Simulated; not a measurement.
The relaxed structure here is a generated cell of PtSe2: the first start was made by a random draw of sites in a space group, and the end was not matched to a known phase here, so it may be hypothetical. Known forms of PtSe2 include space group No. 164.

One stationary structure of PtSe2. Space group R3 (No. 146). These are r2SCAN (plane waves to 500 eV, PAW, scalar-relativistic) values and carry that method's errors.

Space group R3, hexagonal axes (No. 146); a = 5.2331 Å, b = 5.2331 Å, c = 20.3718 Å, α = 90.00°, β = 90.00°, γ = 120.00°

| atom | site | symmetry | x | y | z |
|---|---|---|---|---|---|
| Pt | 3a | 3. | 0.0000 | 0.0000 | 0.4965 |
| Pt | 3a | 3. | 0.0000 | 0.0000 | 0.6684 |
| Se | 3a | 3. | 0.0000 | 0.0000 | 0.7820 |
| Se | 9b | 1 | 0.2833 | 0.3064 | 0.2484 |
(The calculation used a cell of 6 atoms; values per cell refer to that cell.)

For PtSe2, the volume per atom comes out as 26.84 Å³. The band gap is no gap (metallic) and the density of states at the Fermi level comes out as about 0.71 states/eV/atom (0.05 eV Fermi–Dirac broadening, 11×11×11 k-mesh). The shortest distances comes out as Pt–Se 2.31 Å; Se–Se 2.68 Å; Pt–Pt 3.50 Å and the k-mesh comes out as 11×11×11.

Band energies at high-symmetry points (eV from the Fermi level; labels of this space group; no spin-orbit coupling), from −5 eV up to 5.0 eV:

```
point                                                                                                                  energies
-----  ------------------------------------------------------------------------------------------------------------------------
Γ             -4.71 -4.71 -4.47 -3.19 -3.19 -2.77 -2.47 -2.47 -1.94 -1.49 -1.49 -1.11 -1.11 -0.91 1.26 1.26 1.88 3.24 3.24 4.34
T               -4.64 -4.64 -4.27 -3.48 -3.40 -3.40 -2.44 -2.44 -1.98 -1.98 -1.92 -1.14 0.31 0.31 0.47 0.47 1.75 3.25 3.25 4.91
H2                 -4.93 -4.74 -3.94 -3.47 -3.28 -3.01 -2.63 -2.54 -2.21 -1.98 -1.26 -1.06 -0.84 -0.04 0.39 0.70 1.74 2.01 3.33
H0                 -4.93 -4.74 -3.94 -3.47 -3.28 -3.01 -2.63 -2.54 -2.21 -1.98 -1.26 -1.06 -0.84 -0.04 0.39 0.70 1.74 2.01 3.33
L      -4.96 -4.63 -4.28 -3.80 -3.60 -3.31 -3.12 -2.70 -2.46 -2.07 -1.68 -1.35 -1.11 -0.82 -0.60 -0.07 1.41 1.59 1.78 3.21 4.87
S0                 -4.99 -4.78 -3.94 -3.44 -3.26 -3.02 -2.61 -2.55 -2.23 -2.02 -1.30 -1.13 -0.61 -0.31 0.53 0.81 1.73 2.02 3.33
S2                 -4.99 -4.78 -3.94 -3.44 -3.26 -3.02 -2.61 -2.55 -2.23 -2.02 -1.30 -1.13 -0.61 -0.31 0.53 0.81 1.73 2.02 3.33
F           -4.97 -4.78 -4.47 -4.20 -3.60 -3.16 -3.02 -2.69 -2.42 -2.29 -1.77 -1.24 -1.01 -0.33 -0.27 -0.03 0.31 1.56 1.97 3.08
```

The calculation was run without spin polarisation, so magnetic states were not tested.

The run could not lose the symmetry of its start, so the end can be a saddle point.
